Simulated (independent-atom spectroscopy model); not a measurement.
Calculated for a thin film: kinematic factor at the mean atomic weight, Rutherford cross section in the laboratory frame with L'Ecuyer screening, area = atoms × cross section. Energy loss, isotope splitting and nuclear resonances are left out, resolution is ideal, and atoms about as light as the ion give no peak. Conditions: 2 MeV ⁴He ions, scattering angle 120°.

Q: Which composition gives this spectrum?

```
energy (keV)  relative intensity
         619               0.088
        1837                14.4
        1881               100.0
```

In this model the signal per atom, relative to the largest, is 0.00353 for the peak at 619, 0.575 for the peak at 1837, 1.00 for the peak at 1881.

A. PrBPt₄
B. Pr₂B₂Pt₃
C. PrBPt₂
D. PrBPt₃

A: A. Assignments: 619 B, 1837 Pr, 1881 Pt. Intensity over signal per atom gives B 0.088/0.00353 ≈ 25, Pr 14.4/0.575 ≈ 25, Pt 100.0/1.00 ≈ 100, in the ratio 1 : 1 : 4.
